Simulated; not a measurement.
Input:

Input:
```yaml
crystal:
  lattice:
    - [3.715139511, 0.0, 0.0]
    - [-1.8575697555, 3.2174051952, 0.0]
    - [0.0, 0.0, 5.8606927147]
  atoms:
    - { symbol: Pt, position: [0.0, 0.0, 0.0] }
    - { symbol: Se, position: [0.6666666667, 0.3333333333, 0.776119239] }
    - { symbol: Se, position: [0.3333333333, 0.6666666667, 0.223880761] }
kpoints:
  mp_grid: { grid: [9, 9, 5] }
hamiltonian:
  xc: r2scan
  pseudopotentials: { paw: { folder: ./paw }, kind: paw }
scf:
  occupations: { method: gaussian, width: 0.01 }
relax:
  f_tol: 0.01
  max_steps: 60
  cell: { stress_tol: 0.008 }
output: { eigenvalues: true }
```

Output (shortened):

```
Pseudopotential: Pt, paw, valence charge 18
Pseudopotential: Se, paw, valence charge 16
Functional definition: r2SCAN
Crystal: 3 atoms, lattice volume = 70.053 Å³
Basis set: ecut = 500 eV, 1785 PW (Γ), exchange–correlation on 120×120×180 points (64 copies of the dense FFT grid, shifted against one another)
Bands: 30, of which v1, the nominal top of the filled ones, is band 25 counted from 1 (24 counted from 0)
Symmetry: 12 space group operations
Space group: P-3m1 (ITA 164), of the structure as read, at distance tolerance 4.1e-5 Å
k-points: 50 of 405
SCF 1 converged in 8 iterations: F = -23495.905469 eV  dr2 = 3.97e-8
relax step   1: F+E_penalty+E_count = -23495.90546878 eV  Δ(F+E_penalty+E_count) = +0.000e0 eV  max|allowed force component| = 1.086e-3 eV/Å  Δτ_max = 0.0000 Å  P = -0.017 GPa  Ω = 70.053 Å³  (8 SCF iters, dr2 threshold 1.00e-7 eV, accepted)
Crystal: 3 atoms, lattice volume = 69.981 Å³
SCF 2 converged in 5 iterations: F = -23495.905503 eV  dr2 = 6.58e-9
relax step   2: F+E_penalty+E_count = -23495.90550307 eV  Δ(F+E_penalty+E_count) = -3.430e-5 eV  max|allowed force component| = 1.531e-3 eV/Å  Δτ_max = 0.0012 Å  P = -0.004 GPa  Ω = 69.981 Å³  energy of the carried Pulay correction = +1.013e-5 eV  (5 SCF …
Crystal: 3 atoms, lattice volume = 69.633 Å³
Basis set: ecut = 500 eV, 1773 PW (Γ), exchange–correlation on 120×120×180 points (64 copies of the dense FFT grid, shifted against one another)
SCF 3 converged in 7 iterations: F = -23495.905583 eV  dr2 = 1.74e-9
relax step   3: F+E_penalty+E_count = -23495.90558307 eV  Δ(F+E_penalty+E_count) = -7.999e-5 eV  max|allowed force component| = 6.386e-3 eV/Å  Δτ_max = 0.0071 Å  P = -0.003 GPa  Ω = 69.633 Å³  energy of the carried Pulay correction = +5.884e-5 eV  (7 SCF …
Crystal: 3 atoms, lattice volume = 69.712 Å³
SCF 4 converged in 6 iterations: F = -23495.905577 eV  dr2 = 8.12e-10
relax step   4: F+E_penalty+E_count = -23495.90557698 eV  Δ(F+E_penalty+E_count) = +6.085e-6 eV  max|allowed force component| = 2.312e-3 eV/Å  Δτ_max = 0.0020 Å  P = -0.009 GPa  Ω = 69.712 Å³  energy of the carried Pulay correction = +4.768e-5 eV  (6 SCF …
Crystal: 3 atoms, lattice volume = 69.705 Å³
SCF 5 converged in 5 iterations: F = -23495.905581 eV  dr2 = 5.14e-10
relax step   5: F+E_penalty+E_count = -23495.90558054 eV  Δ(F+E_penalty+E_count) = -3.562e-6 eV  max|allowed force component| = 7.058e-5 eV/Å  Δτ_max = 0.0002 Å  P =  0.000 GPa  Ω = 69.705 Å³  energy of the carried Pulay correction = +4.870e-5 eV  (5 SCF …
Crystal: 3 atoms, lattice volume = 69.705 Å³
SCF 6 converged in 7 iterations: F = -23495.905535 eV  dr2 = 1.66e-13
relax step   6: F+E_penalty+E_count = -23495.90553494 eV  Δ(F+E_penalty+E_count) = +4.560e-5 eV  max|allowed force component| = 8.522e-5 eV/Å  Δτ_max = 0.0000 Å  P =  0.000 GPa  Ω = 69.705 Å³  stress off target by 8.07e-4 GPa  SCF on the basis re-selected at …
SCF converged after 7 iterations
Stability not checked: this state was not tested for a lower state beside it, because too few of the mixer's solves of this state at the end of the SCF gave a …
Free energy (F): -23495.905535 eV
Harris-Foulkes:  -23495.905535 eV  (|F-HF|=3.64e-12)
Internal energy: -23495.905535 eV  (E = F + TS)
E sigma→0 (E₀):  -23495.905535 eV
Fermi energy:    10.323882 eV
--- Per-component energies (eV) ---
  E_band       = -1132.292934
  E_kinetic    = 817.385138
  E_local      = -8343.438083  (includes V_loc(G=0)·N_el)
  E_nonlocal   = -502.802669
  E_hartree    = 4046.720518
  E_xc         = -381.908339
  E_vxc        = -494.385779  (∫ρ·V_xc dr)
  E_paw        = -13793.647725  (= ΣΔE_a)
  E_vpaw       = -732.232529  (= ΣTr[D̂ρ^β])
  E_aug_tail   = 0.000720  (compensation charges beyond the density's cutoff)
  E_vtau       = 29.739255  (kinetic-family band-sum trace: ∫τ·v_τ [+ j·A + Jᵃ·Aᵃ] dr)
  E_ewald      = -5334.453959
  E_core_change = -3.761137  (= ΣΔE_core)
  E_smearing   =  0.000000  (= −TS)
  E_closure    =  0.000000  (closes the sum)
  Σ components = -23495.905535   (vs F -23495.905535, Δ=0.00e0)
--- Forces (eV/Å), atoms counted from 1 ---
  atom   1  Pt     0.00000000     0.00000000     0.00000000
  atom   2  Se     0.00000000     0.00000000    -0.00008522
  atom   3  Se     0.00000000     0.00000000     0.00008522
  max |Σ_I F_I| component: 2.60e-18 eV/Å
--- Stress (GPa, compression-positive) ---
       -0.000807       0.000000       0.000000
        0.000000      -0.000807       0.000000
        0.000000       0.000000       0.000119
  P = ⅓ Tr σ = -0.0005 GPa (-0.005 kbar)
--- Band table (eV; the first three rows and the last of 50) ---
  k-point 0: bands = ["-91.3282", "-44.8646", "-44.8646", "-44.8004", "-38.8867", "-38.8867", "-38.8848", "-38.8848", "-38.8556", "-38.8556", "-38.8523", "-38.8523", "-38.8407", "-38.8402", "-5.3527", "-3.1986", "3.5666", "4.0062", "4.0062", "6.2975", …
  k-point 1: bands = ["-91.3282", "-44.8646", "-44.8646", "-44.8004", "-38.8867", "-38.8867", "-38.8848", "-38.8848", "-38.8555", "-38.8555", "-38.8523", "-38.8523", "-38.8407", "-38.8402", "-5.2980", "-3.3176", "3.8234", "4.0103", "4.0103", "6.2955", …
  k-point 2: bands = ["-91.3282", "-44.8646", "-44.8646", "-44.8004", "-38.8867", "-38.8867", "-38.8849", "-38.8849", "-38.8554", "-38.8554", "-38.8524", "-38.8524", "-38.8407", "-38.8403", "-5.1967", "-3.5174", "4.0169", "4.0169", "4.2996", "6.2922", …
  k-point 49: bands = ["-91.3280", "-44.8726", "-44.8726", "-44.7994", "-38.8862", "-38.8858", "-38.8858", "-38.8845", "-38.8557", "-38.8536", "-38.8536", "-38.8528", "-38.8401", "-38.8401", "-3.5199", "-3.5199", "3.9114", "4.1890", "4.1890", "5.7709", …
--- Relaxed structure (5 steps of the walk, 5 accepted, 1 SCFs on fresh bases) ---
  F+E_penalty+E_count = -23495.90553494 eV   max|allowed force component| = 8.522e-5 eV/Å   (the final SCF, on the basis selected at the relaxed cell)
  cell:  # Å, volume = 69.7051 Å³
    - [3.716689407869021, 0.0, -1.4808930589359769e-18]
    - [-1.8583447039345105, 3.2187474451911147, 7.404465294679853e-19]
    - [-2.336132771316666e-18, 0.0, 5.8266847073305525]
  atoms:
    - { symbol: Pt, position: [0.0, 0.0, 2.3182538441796384e-69] }
    - { symbol: Se, position: [0.6666666666666665, 0.3333333333333333, 0.7750156524935616] }
    - { symbol: Se, position: [0.3333333333333333, 0.6666666666666666, 0.22498434750643842] }
```

Cost: very roughly 100 core-seconds on shared cores.

The r²SCAN relaxation kept the symmetry of its start. The run is not spin-polarised. A crystal of weakly bound layers computed without a dispersion correction: the cell and the soft elastic constants depend strongly on that. Spin–orbit coupling is left out wherever it is not named.

Potentials: the earlier of the program's two PAW sets. The files were generated under PBE; for other functionals the program regenerates the frozen cores, and for LDA and PBEsol the local potential too.

The program is a plane-wave DFT code.
